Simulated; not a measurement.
ZnGeP2:
```
ZnGeP2
1.0
   -2.72340     2.72340     5.36515
    2.72340    -2.72340     5.36515
    2.72340     2.72340    -5.36515
Zn Ge P
2 2 4
Cartesian
  0.00000   2.72340   2.68258
  0.00000   0.00000   0.00000
  2.72340   0.00000   2.68258
  0.00000   0.00000   5.36515
  1.36170  -1.33881   4.02386
  1.38458   1.36170   1.34129
  1.36170   4.06221  -1.34129
  1.33881   1.36170   6.70644
```

Relaxed with r²SCAN. Special points in fractions of this cell's reciprocal vectors: Γ (0.000, 0.000, 0.000); X (0.000, 0.000, 0.500); P (0.250, 0.250, 0.250); N (0.000, 0.500, 0.000); M (0.500, 0.500, -0.500); S (0.314, 0.686, -0.314); S0 (-0.314, 0.314, 0.314); R (-0.129, 0.129, 0.500); G (0.500, 0.500, -0.129).

Question: List the band energies nearest the valence-band maximum at these points for plane-wave PAW r²SCAN.

Answer: In eV from the valence-band maximum; about four levels below and three above (degenerate sets whole), none deeper than 8.9 eV; points with the same levels are listed once.

```json
[
 {"k": "Γ", "below": "-2.69 -2.69 -0.08 -0.08 0.00", "above": "1.63 1.85 1.89"},
 {"k": "X", "below": "-1.25 -1.25 -0.78 -0.78", "above": "1.55 1.55 3.36 3.36"},
 {"k": "P", "below": "-1.23 -1.23 -1.15 -1.15", "above": "2.16 2.16 3.22 3.22"},
 {"k": "N", "below": "-2.55 -1.94 -1.70 -1.00", "above": "2.69 2.80 3.08"},
 {"k": "M", "below": "-2.01 -2.01 -1.42 -1.42", "above": "1.49 1.49 1.72 1.72"},
 {"k": "S", "below": "-2.45 -2.18 -1.21 -0.88", "above": "1.66 2.79 2.88"},
 {"k": "R", "below": "-1.35 -1.35 -1.12 -1.12", "above": "1.93 1.93 3.79 3.79"}
]
```

Space group I-42d (chalcopyrite). Symmetry was held in the r²SCAN relaxation. Spin–orbit coupling is left out wherever it is not named.

Potentials: the later of the program's two PAW sets.
